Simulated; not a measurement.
CdTe (wurtzite, P6_3mc) at seven volumes, r²SCAN in a plane-wave PAW code, shape and atoms relaxed at each. One row is withheld.

| V (Å³/atom) | P (GPa) | gap on the k-mesh (eV) |
|---|---|---|
| 32.106 | 4.70 | 1.52 |
| 33.165 | 2.86 | 1.42 |
| 34.223 | 1.31 | 1.31 |
| 35.282 | 0.00 | 1.21 |
| 36.340 | -1.11 | 1.11 |
| 37.399 | -2.04 | 1.02 |
| 38.457 | ? | ? |

**Question.** Fit the shown pressures and predict the withheld one.

**Answer.** P = (3/2)B₀(x^(7/2) − x^(5/2))[1 + (3/4)(B′ − 4)(x − 1)] with x = (V₀/V)^(2/3). Least squares on the six rows gives V₀ = 35.281 Å³/atom, B₀ = 40.1 GPa, B′ = 4.62. At V = 38.457, x = 0.9442 and P = -2.83 GPa. The run itself gave -2.83 GPa.

**Question.** Do the same for the gap.

**Answer.** A parabola in y = ln(V/V₀) gives E_g = 1.21 + (-3.3)y + (0)y² eV; at y = 0.0862 that is 0.93 eV. The run gave 0.93 eV.

The first step of the workflow began from a Materials Project structure, measured or hypothetical; the Crystallography Open Database copy checked does not list it. It is not the phase usual at ambient conditions (space group No. 216). The r²SCAN relaxation kept the symmetry of its start; whether a distortion lowers the energy is not shown. Spin–orbit coupling is left out wherever it is not named.

Potentials: the later of the program's two PAW sets.
